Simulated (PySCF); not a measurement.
A molecule has these computed properties:

- highest occupied level (ωB97X/def2-TZVP, PySCF; gas phase, geometry B3LYP-D3(BJ)/def2-SVP) = -9.77 eV
- mean static polarisability (PBE/def2-TZVP, PySCF; gas phase, geometry B3LYP-D3(BJ)/def2-SVP) = 124 bohr³
- dipole moment (PBE/def2-TZVP, PySCF; gas phase, geometry B3LYP-D3(BJ)/def2-SVP) = 0.73 D
- orbital gap (ωB97X/def2-TZVP, PySCF; gas phase, geometry B3LYP-D3(BJ)/def2-SVP) = 11.06 eV
- highest occupied level (PBE/def2-TZVP, PySCF; gas phase, geometry B3LYP-D3(BJ)/def2-SVP) = -6.14 eV
- mean static polarisability (ωB97X/def2-TZVP, PySCF; gas phase, geometry B3LYP-D3(BJ)/def2-SVP) = 117 bohr³
- dipole moment (ωB97X/def2-TZVP, PySCF; gas phase, geometry B3LYP-D3(BJ)/def2-SVP) = 0.72 D
- orbital gap (PBE/def2-TZVP, PySCF; gas phase, geometry B3LYP-D3(BJ)/def2-SVP) = 4.61 eV

**Question.** To which candidate do these values belong?
A. H9NSi4 (SMILES N1[SiH2][SiH2][SiH2][SiH2]1)
B. CH3FO2Si2 (SMILES O=C1O[Si@H](F)[SiH2]1)
C. C2H7NSi (SMILES C1NC[SiH2]1)
D. CH4ClFOSi (SMILES CO[SiH](F)Cl)

**Answer.** A, H9NSi4 (SMILES N1[SiH2][SiH2][SiH2][SiH2]1). The others differ: C2H7NSi (SMILES C1NC[SiH2]1) has mean static polarisability 60.4 bohr³ (PBE/def2-TZVP, PySCF; gas phase, geometry PBE-D3(BJ)/def2-SVP) and dipole moment 1.00 D (PBE/def2-TZVP, PySCF; gas phase, geometry PBE-D3(BJ)/def2-SVP); CH3FO2Si2 (SMILES O=C1O[Si@H](F)[SiH2]1) has dipole moment 3.40 D (PBE/def2-TZVP, PySCF; gas phase, geometry PBE0-D3(BJ)/def2-SVP) and mean static polarisability 70.1 bohr³ (PBE/def2-TZVP, PySCF; gas phase, geometry PBE0-D3(BJ)/def2-SVP); CH4ClFOSi (SMILES CO[SiH](F)Cl) has orbital gap 7.17 eV (PBE/def2-TZVP, PySCF) and highest occupied level -7.37 eV (PBE/def2-TZVP, PySCF).
